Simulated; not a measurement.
**LaGe₂Ru₂, first-principles data**

LaGe$_{2}$Ru$_{2}$:
```xyz
5
Lattice="-2.1626 2.1626 5.0964 2.1626 -2.1626 5.0964 2.1626 2.1626 -5.0964" Properties=species:S:1:pos:R:3 pbc="T T T"
La     0.0000     0.0000     0.0000
Ge     0.0000     0.0000     6.4804
Ge     0.0000     0.0000     3.7124
Ru     2.1626     0.0000     2.5482
Ru     0.0000     2.1626     2.5482
```

Space group I4/mmm (No. 139); conventional cell a = 4.325 Å, b = 4.325 Å, c = 10.193 Å, α = 90.00°, β = 90.00°, γ = 90.00°.

Method: PBE in a plane-wave PAW code. The cell and atoms are relaxed at this level. Other levels are named where they apply.

Cell and energy:

- Volume per atom: 19.07 Å³
- Density: 8.47 g/cm³
- Formation energy from the elements (no fitted shifts): -0.66 eV/atom

Electronic structure:

* **Electronic character**: metallic (no gap)
* **Density of states at the Fermi level**: 0.42 states/eV per atom (mean over ±0.08 eV)
* **Gap with spin–orbit coupling**: none (metallic)

Mechanics:

- Bulk modulus (Birch–Murnaghan fit): 114 GPa
- Pressure derivative B′: 5.6

Phonons:

* **Highest zone-centre frequency**: 275 cm⁻¹
* **Zone-centre stability**: no imaginary mode at Γ

Charges:

- Bader charges = La +1.51, Ge -0.19, Ru -0.56 e

The workflow started from a Materials Project entry (that database holds measured and hypothetical structures alike); the Crystallography Open Database copy checked does not list it. Whether it is the stable phase at ambient conditions was not checked. Symmetry was held in the PBE relaxation. No spin polarisation was allowed. As this level gives no gap, phonon frequencies hold no LO–TO term and depend on the k-mesh and smearing (Fermi–Dirac, 0.1 eV here). The references are the lowest solids computed at this level, not always the standard phases. Spin–orbit coupling is left out wherever it is not named.

Potentials: the later of the program's two PAW sets.
